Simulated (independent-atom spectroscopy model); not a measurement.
## Angle-resolved photoemission from 2.8 nm TiN on Si

Calculated: angle-resolved photoelectron peak ratio of a uniform film on a substrate, with effective attenuation lengths from TPP-2M inelastic mean free paths (nominal band gaps) corrected for elastic scattering by the single-scattering albedo, Dirac-Hartree-Slater cross sections, magic-angle geometry in the dipole approximation. Angles are from the surface normal. Film TiN (5.02 g/cm³) on Si (2.33 g/cm³), photon energy 5414.7 eV, peaks Ti 1s (film) and Si 1s (substrate).

Attenuation lengths: 0.830 nm for the film peak in the film, 4.94 nm for the substrate peak in the film and 6.42 nm in the substrate.

The ratio is R = R∞·[1 − exp(−d/(L_f cos θ))]/exp(−d/(L_s cos θ)), with L_f and L_s the first two lengths and R∞ = 0.5974 the ratio of the bulk signals, which holds the third.

```csv
emission angle (°),film/substrate ratio
0,1.02
10,1.03
20,1.06
30,1.13
40,1.24
45,1.32
50,1.44
55,1.60
```
